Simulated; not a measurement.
A calculation with the unnamed code. Plane-wave DFT: an element X is put into a periodic supercell of the crystal below and the atoms relax. X is one of the candidates, and is told by the neutral defect's formation energy over the elements (uncorrected), its moments where the run had spin, and its relaxed neighbours, eight at most.

```
cell
1.0
     2.2824    1.3177   11.7646
    -2.2824    1.3177   11.7646
     0.0000   -2.6355   11.7646
I La Te
2 2 1
Direct
  0.2738 0.2738 0.2738
  0.7262 0.7262 0.7262
  0.1169 0.1169 0.1169
  0.8831 0.8831 0.8831
  0.5000 0.5000 0.5000
```

host atoms in supercell: 25
functional: PBE
wave cutoff: 420 eV
k mesh: 3, 2, 3
k shift: 0, 0.5, 0 mesh steps
gaussian smearing: 0.05 eV
start displacement: 0 angstrom
electrons started on: no chosen atoms
candidate elements: O, S, Y, Nb, In, Hf
found formation energy: 2.11 eV
found largest move from host sites: 0.622 angstrom

```tsv
supercell vector	supercell times a (host cell vectors)	supercell times b (host cell vectors)	supercell times c (host cell vectors)
A	-1	2	-1
B	0	1	0
C	2	1	-3
```

| change element | change kind | change place a (host cell vectors) | change place b (host cell vectors) | change place c (host cell vectors) |
| --- | --- | --- | --- | --- |
| X | on La | 1.1169 | 3.1169 | -3.8831 |

```tsv
found neighbour element	found neighbour distance (angstrom)
I	3.366
I	3.368
I	3.368
Te	3.401
Te	3.401
Te	3.401
```

Problem. Which element is X?

Solution. In.

Caveats: the atoms kept the symmetry of the start, so a distorted state could lie lower; the supercell is small.

Wall times: PBE single point (25 atoms), 14 s; PBE cell relaxation (5 atoms), 45 s; PBE relaxation (25 atoms), 3.9 min. They ran on 8 threads of Intel Xeon 6975P-C (Granite Rapids). Launch command: `dft run input.yaml --threads 8 --pin off --max-ram 14336MiB --backend cpu --events-out ev --progress --plain --runs-dir out`. This isn't a like-for-like benchmark. The machines were shared, so the times are rough. The program was a development build.
